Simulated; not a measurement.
YN:
```yaml
crystal:
  lattice:
    - [0.00000, 2.44787, 2.44787]
    - [2.44787, 0.00000, 2.44787]
    - [2.44787, 2.44787, 0.00000]
  atoms:
    - { symbol: Y, position: [0.00000, 0.00000, 0.00000] }
    - { symbol: N, position: [0.50000, 0.50000, 0.50000] }
```

Relaxed with r²SCAN. Special points in fractions of this cell's reciprocal vectors: Γ (0.000, 0.000, 0.000); X (0.500, 0.000, 0.500); U (0.625, 0.250, 0.625); K (0.375, 0.375, 0.750); L (0.500, 0.500, 0.500); W (0.500, 0.250, 0.750).

Task: List the band energies nearest the valence-band maximum at these points for DFT-r²SCAN with PAW potentials.

Result: In eV from the valence-band maximum; about four levels below and three above (degenerate sets whole), none deeper than 8.9 eV; points with the same levels are listed once.

| k | below | above |
|---|---|---|
| Γ | 0.00 0.00 0.00 | 3.55 3.55 3.55 |
| X | -1.53 -0.40 -0.40 | 0.58 7.31 7.73 |
| U | -2.17 -1.60 -1.34 | 2.86 6.78 7.50 |
| L | -4.05 -2.28 -2.28 | 6.21 6.85 6.85 |
| W | -2.18 -1.53 -1.53 | 4.44 4.44 7.78 |

Space group Fm-3m (rock salt). The r²SCAN relaxation kept the symmetry of its start. No spin polarisation was allowed. Spin–orbit coupling is left out wherever it is not named.

Potentials: the later of the program's two PAW sets.
